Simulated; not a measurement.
BN in space group P6_3mc (No. 186; B on 2a, B on 2b, N on 2a, N on 2b) under volume change, LDA in a plane-wave PAW code, shape and atoms relaxed at each volume.

```json
[
 {"V (Å³/atom)": "5.228", "E − E(relaxed) (meV/atom)": "67.5", "P (GPa)": "44.99", "gap on the k-mesh (eV)": "5.67"},
 {"V (Å³/atom)": "5.400", "E − E(relaxed) (meV/atom)": "…", "P (GPa)": "…", "gap on the k-mesh (eV)": "…"},
 {"V (Å³/atom)": "5.573", "E − E(relaxed) (meV/atom)": "6.8", "P (GPa)": "12.93", "gap on the k-mesh (eV)": "5.54"},
 {"V (Å³/atom)": "5.745", "E − E(relaxed) (meV/atom)": "0.0", "P (GPa)": "-0.01", "gap on the k-mesh (eV)": "5.48"},
 {"V (Å³/atom)": "5.918", "E − E(relaxed) (meV/atom)": "6.2", "P (GPa)": "-11.27", "gap on the k-mesh (eV)": "5.41"},
 {"V (Å³/atom)": "6.090", "E − E(relaxed) (meV/atom)": "…", "P (GPa)": "…", "gap on the k-mesh (eV)": "…"},
 {"V (Å³/atom)": "6.262", "E − E(relaxed) (meV/atom)": "51.1", "P (GPa)": "-29.60", "gap on the k-mesh (eV)": "5.28"}
]
```

Q: What belongs in the gaps?

A: 
- 5.400, E − E(relaxed) (meV/atom): 28.5
- 5.400, P (GPa): 27.83
- 5.400, gap on the k-mesh (eV): 5.61
- 6.090, E − E(relaxed) (meV/atom): 23.7
- 6.090, P (GPa): -21.07
- 6.090, gap on the k-mesh (eV): 5.35

Q: What does a third-order Birch–Murnaghan fit give for V₀, B₀ and B′?

A: V₀ = 5.74 Å³/atom, B₀ = 402 GPa, B′ = 3.6.

Q: How does the gap respond to pressure near equilibrium?

A: dE_g/d ln V ≈ -2.1 eV, so dE_g/dP = −(dE_g/d ln V)/B₀ ≈ 5.3 meV/GPa (for the gap sampled on this mesh).

The cell is a constructed one: a structure type filled with these elements. Its sites differ from those of the usual phase in this space group: another stacking or structure type. The cell was relaxed with LDA under the symmetry of its start; phonons on a q-mesh show no instability.

Potentials: the later of the program's two PAW sets.
